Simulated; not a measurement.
# Cm₃Si in the antiAuCu3 structure

The computed numbers are results of PBE, scalar-relativistic (collinear spin) in a plane-wave PAW code at 420 eV, 6×6×3 k-mesh, Gaussian smearing of 0.05 eV. The datasets are the program's generated set soft_2.

```cif
data_structure
_symmetry_space_group_name_H-M 'P 1'
_symmetry_Int_Tables_number 1
_cell_length_a 4.6534
_cell_length_b 4.6534
_cell_length_c 9.3067
_cell_angle_alpha 90.000
_cell_angle_beta 90.000
_cell_angle_gamma 90.000
_cell_volume 201.52
loop_
_atom_site_label
_atom_site_type_symbol
_atom_site_fract_x
_atom_site_fract_y
_atom_site_fract_z
_atom_site_occupancy
Cm1 Cm 0.00000 0.50000 0.25000 1
Cm2 Cm 0.50000 0.50000 0.00000 1
Cm3 Cm 0.50000 0.00000 0.25000 1
Si1 Si 0.00000 0.00000 0.00000 1
Cm4 Cm 0.00000 0.50000 0.75000 1
Cm5 Cm 0.50000 0.50000 0.50000 1
Cm6 Cm 0.50000 0.00000 0.75000 1
Si2 Si 0.00000 0.00000 0.50000 1
```

The start was a prototype's sites filled with these elements, not a measured cell.

Starting moments: Cm 7.5 μB on each such atom, all parallel.

The run ends ferromagnetic, with site spin moments Cm 6.81; Si -0.13 μB.

The cell above (space group Pm-3m at a tolerance of 0.05 Å) comes from a relaxation within its symmetry on a finer mesh. All atoms were then moved at random (spread 0.10 Å) and the cell was relaxed without symmetry at fixed volume.

Q: Is the structure a local minimum under this test?

A: It returns: the energy ends 0.1 meV/atom over the undisturbed cell and space group Pm-3m is found again (tolerance 0.05 Å). The test covers only distortions that fit this cell.

```json
{"step (a selection, trial steps included)": "1", "E − E(end) (meV/atom)": "88.9"}
{"step (a selection, trial steps included)": "2", "E − E(end) (meV/atom)": "12.9"}
{"step (a selection, trial steps included)": "3", "E − E(end) (meV/atom)": "0.0"}
{"step (a selection, trial steps included)": "4", "E − E(end) (meV/atom)": "0.0"}
```

Without a U the 5f levels of Cm lie too near the Fermi level, so their share of the states there, and what hangs on it, is overstated. These numbers lack spin–orbit coupling. The run wasn't fully tested for a lower electronic state. The program warned that another magnetic order may lie lower. Site moments are of spin, integrated over atomic spheres. No antiparallel order was tried. The k-mesh is coarse, so small energy differences aren't converged.

Wall-clock times with 8 atoms in the input, where recorded: PBE single point, 89 s; PBE fixed-volume relaxation, 17 min. They ran on 2 threads (processor not recorded). Launch command: `dft run input.yaml --threads 2 --pin off --max-ram 2662MiB --backend cpu --events-out ev --progress --plain --runs-dir out`. This isn't a like-for-like benchmark. The program was a development build.
